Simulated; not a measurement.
According to the unnamed program at the PBEsol level (PAW), HfBN in the hexagonal phase (P-6m2; Hf on 1a, B on 1d, N on 1f) relaxes to a = 2.726 Å, c = 4.897 Å. B has 3 nearest neighbours from 1.57 Å (trigonal planar). Its formation energy from the elements is 78 meV/atom, with no fitted shifts.

Electronic character: metallic (no gap). Gap from PBEsol with spin–orbit coupling: none (metallic).

The highest mode at Γ lies at 936 cm⁻¹.

The start of the workflow was typed in or built on a structure type; neither database checked (COD, Materials Project) lists it. Its standing as an ambient phase is unchecked. The PBEsol relaxation kept the symmetry of its start. At this level the phase is dynamically unstable (imaginary phonons). No spin polarisation was allowed. The volume moved by 28 % from the start of the relaxation. As this level gives no gap, phonon frequencies hold no LO–TO term and depend on the k-mesh and smearing (Fermi–Dirac, 0.1 eV here). The references are the lowest solids computed at this level, not always the standard phases (solids in place of the gases). Spin–orbit coupling is left out wherever it is not named.

Potentials: the earlier of the program's two PAW sets. The files were generated under PBE; for other functionals the program regenerates the frozen cores, and for LDA and PBEsol the local potential too.
